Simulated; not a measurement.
Write an input for a single-point calculation of CmTe with PBE (scalar-relativistic), a cutoff of 420 eV (density cutoff 4 times that), a Γ-centred 6×6×6 mesh and Gaussian smearing of 0.05 eV, with collinear spin, starting moments 7.00, 0.00 μB on the atoms in order. Forces, stress and eigenvalues are wanted, and also Löwdin populations. The structure:
```
Cm Te
1.0
     4.2825345515    0.0000000000    0.0000000000
    -2.1412672757    3.7087837142    0.0000000000
     0.0000000000    0.0000000000    4.1795415479
Cm Te
1 1
Direct
  0.0000000000 0.0000000000 0.0000000000
  0.6666666667 0.3333333333 0.5000000000
```

```yaml
crystal:
  lattice:
    - [4.2825345515, 0.0, 0.0]
    - [-2.1412672757, 3.7087837142, 0.0]
    - [0.0, 0.0, 4.1795415479]
  atoms:
    - { symbol: Cm, position: [0.0, 0.0, 0.0], spin: 7.0 }
    - { symbol: Te, position: [0.6666666667, 0.3333333333, 0.5] }
basis:
  ecutwfc: 420
  ecutrho_ratio: 4
kpoints:
  mp_grid: { grid: [6, 6, 6] }
hamiltonian:
  xc: pbe
scf:
  occupations: { method: gaussian, width: 0.05 }
output:
  forces: true
  stress: true
  eigenvalues: true
  populations: true
magnetization:
  spin_polarized: true
```

Run as written, it has 34 valence electrons, 1279 plane waves at Γ, 12 symmetry operations and 28 irreducible k-points; it took 11 SCF iterations in all. 

This is a trial structure: such lanthanide and actinide compounds mostly take the rock-salt structure.

Time and hardware: the PBE single point behind this (2 atoms in its input) took 11 s (wall time) on 2 threads (processor not recorded). The program was a development build.
